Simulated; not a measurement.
**InSe under strain: Electric field gradients**

The cell is a COD entry, relaxed with PBE at fixed cell and then changed (z stretched by 1 %, ions relaxed).

```
CELL_PARAMETERS angstrom
4.05000 0.00000 0.00000
-2.02500 3.50740 0.00000
0.00000 0.00000 17.09930
ATOMIC_POSITIONS crystal
In 0.33333 0.66667 0.16801
In 0.66667 0.33333 0.66801
In 0.33333 0.66667 0.33199
In 0.66667 0.33333 0.83199
Se 0.33333 0.66667 0.59306
Se 0.66667 0.33333 0.09306
Se 0.33333 0.66667 0.90694
Se 0.66667 0.33333 0.40694
```

Atom numbers follow the list; atoms alike are taken as one site, whose name carries the number of the first.

Level of theory: DFT, PBE, plane waves and PAW, scalar-relativistic, 420 eV cutoff, Γ-centred 13×13×3 k-points, Fermi–Dirac smearing 0.05 eV.

C_Q = eQV_zz/h, which is 24.18 MHz for Q = 1 b and V_zz = 10²¹ V/m²; η = (V_xx − V_yy)/V_zz. ν_Q = 3|C_Q|/[2I(2I − 1)].

In-115: I = 9/2, Q = 772.0 mb. Q values from Pyykkö, Mol. Phys. 116, 1328 (2018).

```csv
site,atoms (order as listed),first shell,C_Q (MHz),η,ν_Q (MHz)
In,"1, 2, 3, 4",3 Se at 2.67 Å; also 1 In at 2.80 Å,-201,0.00,8.38
```

An axis of threefold or higher order runs through In, so V_zz lies along it and η is zero.

Se has no stable isotope with a ground-state quadrupole moment in the table, so these sites are left out.

Without spin–orbit coupling (the program notes it for In) the gradients can shift by some per cent, and by up to a factor of two, as the program warns. With a gap of 0.4 eV on this mesh, the gradients can still move by some per cent as the k-mesh gets denser.

Time and hardware: the run behind this (8 atoms in its input) took 84 s (wall time) on one thread of Intel Xeon 6975P-C (Granite Rapids), with a peak memory of 0.94 GiB. Launch command: `dft run input.yaml --threads 1 --pin off --max-ram 3072MiB --backend cpu --events-out ev --progress --plain --runs-dir out`. The host was shared, and the program was a development build.
